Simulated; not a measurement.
Relaxed candidate structures of SnO:

A. P4/nmm, origin choice 1 (No. 129), tP4; a = 3.7934 Å, b = 3.7934 Å, c = 4.7642 Å, α = 90.00°, β = 90.00°, γ = 90.00°; Sn 2c (0.500, 0.000, 0.259); O 2b (0.500, 0.500, 0.500)

B. Cmce (No. 64), oS16; a = 4.509 Å, b = 5.163 Å, c = 12.144 Å, α = 90.00°, β = 90.00°, γ = 90.00°; Sn 8f (0.000, 0.180, 0.114); O 8f (0.000, 0.279, 0.439)

C. I4/mmm (No. 139), tI8; a = b = 3.753 Å, c = 14.046 Å, α = β = γ = 90.00°; Sn 4e (0.000, 0.000, 0.166); O 4d (0.000, 0.500, 0.250)

D. Cmcm (No. 63), oS8; a = 3.520 Å, b = 12.137 Å, c = 4.011 Å, α = β = γ = 90.00°; Sn 4c (0.000, 0.154, 0.250); O 4c (0.000, 0.239, 0.750)

**Question.** Rank these by energy per atom (lowest first), as r2SCAN+rVV10 (plane waves to 500 eV, PAW, scalar-relativistic) gives it.

**Answer.** A (reference, the lowest of the structures calculated here), D (+0.07 eV/atom), C (+0.09 eV/atom), B (+0.15 eV/atom)

**Question.** Give each candidate's band gap at the same level.

**Answer.** No gap: A (the functional's underestimate: A is litharge-type SnO, in measurement a semiconductor with a small indirect gap). B: 1.64 eV (no spin-orbit coupling); C: 2.57 eV (no spin-orbit coupling); D: 1.48 eV (no spin-orbit coupling).

Each run could gain symmetry but not lose that of its start, so entries can be saddle points. From databases, or of a type measured for this composition: P4/nmm, tP4; Cmce, oS16; the others are generated cells (placed on structure types, drawn at random, substituted or restacked) that were not matched to a known phase here. Energies are at zero temperature and pressure, without zero-point motion. Each cell has its own k-point mesh; energy differences are given only to the digits this allows. No spin polarisation in the result.
